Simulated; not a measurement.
Property card for Al

Al in space group Fd-3m (No. 227; Al on 8a, Al on 16d), a = b = c = 7.430 Å, α = β = γ = 90.00°; the cell used has 6 atoms.

Space group Fd-3m (No. 227); conventional cell a = b = c = 7.4297 Å, α = β = γ = 90.00°.

Method: the unnamed program at the PBEsol level (PAW). The cell and atoms are relaxed at this level. Other levels are named where they apply.

**Cell and energy**

```
Property              Value
---------------  ----------
Volume per atom    17.09 Å³
Density          2.62 g/cm³
```

**Electronic structure**

```
Quantity                                                                    Result
------------------------------------  --------------------------------------------
Electronic character                                             metallic (no gap)
Density of states at the Fermi level  0.44 states/eV per atom (mean over ±0.08 eV)
```

**Mechanics**

```
Property                                                                       Value
--------------------------------------------  --------------------------------------
Bulk modulus (Birch–Murnaghan fit)                                          69.7 GPa
Pressure derivative B′                                                           4.7
Elastic constants (relaxed ions, GPa)             C11 = 93.3, C12 = 58.6, C44 = 32.3
Mechanical stability                          stable (all eigenvalues of C positive)
Hill bulk and shear moduli                                         70.2 and 25.2 GPa
Young's modulus                                                             67.4 GPa
Poisson's ratio                                                                 0.34
Debye temperature from the elastic constants                                   402 K
```

**Phonons**

```
Quantity                                                Result
-----------------------------  -------------------------------
Highest zone-centre frequency                        500 cm^-1
Zone-centre stability          unstable, softest mode 69i cm⁻¹
```

The start of the workflow was typed in or built on a structure type; neither database checked (COD, Materials Project) lists it. It is not the phase usual at ambient conditions (space group No. 225). The cell was relaxed with PBEsol under the symmetry of its start. As this level gives no gap, shear constants depend on the k-mesh and smearing (Fermi–Dirac, 0.1 eV here). As this level gives no gap, phonon frequencies hold no LO–TO term and depend on the k-mesh and smearing (Fermi–Dirac, 0.1 eV here).

Potentials: the earlier of the program's two PAW sets. The files were generated under PBE; for other functionals the program regenerates the frozen cores, and for LDA and PBEsol the local potential too.
